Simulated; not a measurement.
# GdMn3 (AuCu3-type structure)

Level of theory: DFT, PBE+U (U_eff = 6 eV on Gd 4f), scalar-relativistic, collinear spin; plane waves to 420 eV with PAW datasets, Γ-centred 8×8×8 mesh, 0.05 eV Gaussian smearing. The datasets are the program's generated set soft_2.

```cif
data_structure
_symmetry_space_group_name_H-M 'P 1'
_symmetry_Int_Tables_number 1
_cell_length_a 4.1306
_cell_length_b 4.1306
_cell_length_c 4.1306
_cell_angle_alpha 90.000
_cell_angle_beta 90.000
_cell_angle_gamma 90.000
_cell_volume 70.47
loop_
_atom_site_label
_atom_site_type_symbol
_atom_site_fract_x
_atom_site_fract_y
_atom_site_fract_z
_atom_site_occupancy
Gd1 Gd 0.00000 0.00000 0.00000 1
Mn1 Mn 0.00000 0.50000 0.50000 1
Mn2 Mn 0.50000 0.50000 0.00000 1
Mn3 Mn 0.50000 0.00000 0.50000 1
```

The cell came from substitution into a structure type; whether the compound takes it is for experiment to say.

Magnetic state: ferrimagnetic, site spin moments Gd 7.23; Mn -3.38 μB.

Problem. Which orbitals carry the states at the Fermi level, and how many states are there?

Solution. Within 0.1 eV of it: Mn 3d 73 %, Gd 5d 18 % (shares among the projected shells). The density of states at the Fermi level is about 2.8 states/eV per cell, averaged over 0.3 eV.

Density of states (tetrahedra, averaged over 0.3 eV; states/eV per cell of 4 atoms; energy in eV from the Fermi level):

```tsv
E (eV)	DOS
-7.30	0.0
-7.00	23.3
-6.70	0.0
-6.40	0.1
-6.10	0.2
-5.80	0.3
-5.50	0.4
-5.20	0.4
-4.90	0.5
-4.60	0.7
-4.30	0.9
-4.00	1.6
-3.70	2.2
-3.40	3.8
-3.10	5.4
-2.80	5.7
-2.50	7.0
-2.20	6.2
-1.90	10.6
-1.60	8.9
-1.30	6.3
-1.00	6.2
-0.70	6.1
-0.40	4.2
-0.10	2.6
0.20	3.3
0.50	4.6
0.80	4.5
1.10	7.2
1.40	6.1
1.70	6.1
2.00	5.5
2.30	4.5
2.60	2.4
2.90	2.7
3.20	4.9
3.50	4.7
3.80	2.2
4.10	17.0
4.40	7.4
4.70	1.9
5.00	1.7
5.30	2.8
5.60	1.4
5.90	2.1
```

Open d and f shells can converge to several self-consistent states; this is the one that the run reached. For elements this heavy, spin–orbit coupling would shift levels and gaps; it isn't included here. Site moments are of spin, integrated over atomic spheres.

Cost: the run behind this (4 atoms in its input, 2 SCF iterations) took 37 s of wall time on 2 threads of Arm Neoverse V2, with a peak memory of 0.82 GiB. Command: `dft run input.yaml --threads 2 --pin off --max-ram 2662MiB --backend cpu --events-out ev --progress --plain --runs-dir out`. The host was shared, and the program was a development build.
